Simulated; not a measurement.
The relaxed structure here is a generated cell of Al2Cu: the first start was made by a random draw of sites in a space group, and the end was not matched to a known phase here, so it may be hypothetical. Known forms of Al2Cu include space group No. 140.

A relaxed structure of Al₂Cu. Space group P4₂/nnm (No. 134). Level of theory: PBE (plane waves to 420 eV, PAW, scalar-relativistic).

```cif
data_Al4Cu2
_chemical_formula_sum 'Al4 Cu2'
_space_group_name_H-M_alt 'P 1'
_space_group_IT_number 1
_cell_length_a 3.91630
_cell_length_b 3.91630
_cell_length_c 7.83706
_cell_angle_alpha 90.000
_cell_angle_beta 90.000
_cell_angle_gamma 90.000
loop_
_space_group_symop_operation_xyz
  'x, y, z'
loop_
_atom_site_label
_atom_site_type_symbol
_atom_site_fract_x
_atom_site_fract_y
_atom_site_fract_z
_atom_site_occupancy
Al1 Al 0.75000 0.25000 0.25000 1
Al2 Al 0.25000 0.75000 0.25000 1
Al3 Al 0.25000 0.25000 0.75000 1
Al4 Al 0.75000 0.75000 0.75000 1
Cu1 Cu 0.00000 0.00000 0.50000 1
Cu2 Cu 0.50000 0.50000 0.00000 1
```

```yaml
volume_per_atom: 20.03 Å³
band_gap: zero (metallic)
Density of states at the Fermi level: about 0.47 states/eV/atom (0.05 eV Fermi–Dirac broadening, 12×12×6 k-mesh)
shortest_distances: Al–Cu 2.40 Å; Al–Al 2.77 Å
k-mesh: 12×12×6
```

No spin polarisation in the result.

The run could not lose the symmetry of its start: the end is stationary, and may be a saddle point rather than a minimum.
